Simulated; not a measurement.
Theory: DFT PBE, scalar-relativistic, plane waves, PAW. Settings: cutoff 420 eV, Γ-centred meshes spaced at most about 0.3 Å⁻¹, and about 0.25 Å⁻¹ or finer for metals (2π included), Gaussian smearing. Collinear spin in cells that started with moments and kept them past the coarse steps, no spin elsewhere.

All energies are static (0 K, no zero-point motion). All come from trial cells, and lower structures may exist.

**Question.** Which of these relaxed structures of MnCrB2 is the lowest in energy?
1.

```cif
data_structure
_symmetry_space_group_name_H-M 'P-6m2'
_symmetry_Int_Tables_number 187
_cell_length_a 3.4796
_cell_length_b 3.4796
_cell_length_c 4.4517
_cell_angle_alpha 90.000
_cell_angle_beta 90.000
_cell_angle_gamma 120.000
_cell_volume 46.68
loop_
_atom_site_label
_atom_site_type_symbol
_atom_site_symmetry_multiplicity
_atom_site_Wyckoff_symbol
_atom_site_fract_x
_atom_site_fract_y
_atom_site_fract_z
_atom_site_occupancy
Mn1 Mn 1 a 0.00000 0.00000 0.00000 1
Cr1 Cr 1 b 0.00000 0.00000 0.50000 1
B1 B 1 f 0.66667 0.33333 0.50000 1
B2 B 1 e 0.66667 0.33333 0.00000 1
```

2.

```cif
data_structure
_symmetry_space_group_name_H-M 'P4/mmm'
_symmetry_Int_Tables_number 123
_cell_length_a 3.8447
_cell_length_b 3.8447
_cell_length_c 4.1930
_cell_angle_alpha 90.000
_cell_angle_beta 90.000
_cell_angle_gamma 90.000
_cell_volume 61.98
loop_
_atom_site_label
_atom_site_type_symbol
_atom_site_symmetry_multiplicity
_atom_site_Wyckoff_symbol
_atom_site_fract_x
_atom_site_fract_y
_atom_site_fract_z
_atom_site_occupancy
Mn1 Mn 1 d 0.50000 0.50000 0.50000 1
Cr1 Cr 1 c 0.50000 0.50000 0.00000 1
B1 B 2 e 0.00000 0.50000 0.50000 1
```

3.

```cif
data_structure
_symmetry_space_group_name_H-M 'P6/mmm'
_symmetry_Int_Tables_number 191
_cell_length_a 3.5379
_cell_length_b 3.5379
_cell_length_c 4.8448
_cell_angle_alpha 90.000
_cell_angle_beta 90.000
_cell_angle_gamma 120.000
_cell_volume 52.52
loop_
_atom_site_label
_atom_site_type_symbol
_atom_site_symmetry_multiplicity
_atom_site_Wyckoff_symbol
_atom_site_fract_x
_atom_site_fract_y
_atom_site_fract_z
_atom_site_occupancy
Mn1 Mn 1 a 0.00000 0.00000 0.00000 1
Cr1 Cr 1 b 0.00000 0.00000 0.50000 1
B1 B 2 d 0.33333 0.66667 0.50000 1
```

**Answer.** 3. It has space group P6/mmm (No. 191); the next, 1, with space group P-6m2 (No. 187), lies 54 meV/atom higher. Largest moments: 3 3.8 μB, 1 1.1 μB, 2 2.3 μB. Counting B atoms around Cr and Mn (those within 1.25 times the shortest such distance or 1.15 times the sum of covalent radii, 1.27 where that leaves under three; the shortest distance is added where it exceeds 1.18 times the sum of covalent radii), the lowest has Mn 12 from 3.2 Å, Cr 6 and the next has Mn 3, Cr 3. Even the lowest lies +1.08 eV/atom against the elements.

The magnetic state reached may not be the lowest. Cells relaxed within their symmetry can be saddle points. Some types were kept out of the candidates beforehand, so the set may lack a known form.

Cost: 3 of the runs behind this (PBE cell relaxation; inputs of 4 atoms) took 5.7 to 8.1 min of wall time each, on one thread of Intel Xeon Platinum 8259CL (Skylake/Cascade Lake). Launch command: `dft run input.yaml --threads 1 --pin off --max-ram 2560MiB --backend cpu --events-out ev --progress --plain --runs-dir out`. The hosts were shared, so the times are rough. The program was a development build.
